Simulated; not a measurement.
FeO (rock salt, Fm-3m) at seven volumes, the unnamed program at the r²SCAN level (PAW), scaled uniformly. One row is withheld.

```
V (Å³/atom)  P (GPa)
-----------  -------
8.820          24.39
9.111          14.88
9.401              ?
9.692          -0.03
9.983          -4.51
10.274         -8.98
10.565        -12.79
```

Question: Fit the shown pressures and predict the withheld one.

Answer: P = (3/2)B₀(x^(7/2) − x^(5/2))[1 + (3/4)(B′ − 4)(x − 1)] with x = (V₀/V)^(2/3). Least squares on the six rows gives V₀ = 9.713 Å³/atom, B₀ = 192 GPa, B′ = 5.80. At V = 9.401, x = 1.0220 and P = 6.89 GPa. The run itself gave 6.82 GPa. The pressures don't follow one smooth curve: the drop from 9.692 to 9.983 Å³/atom is too small beside its neighbours, a sign that the electronic state changes there. So B₀ and B′ are fit parameters across both sides of this kink, not the bulk modulus and its derivative for a single state.

The cell was relaxed with r²SCAN under the symmetry of its start. Spin order of the final state: ferromagnetic, chosen from 3 collinear starts compared on coarse meshes (ties went to the first, and starts can fall back to one state), not a proven ground state. Textbook magnetic order: antiferromagnetic. Other orbital occupations within this spin state were not tried. No Hubbard U is applied.

Potentials: the later of the program's two PAW sets.
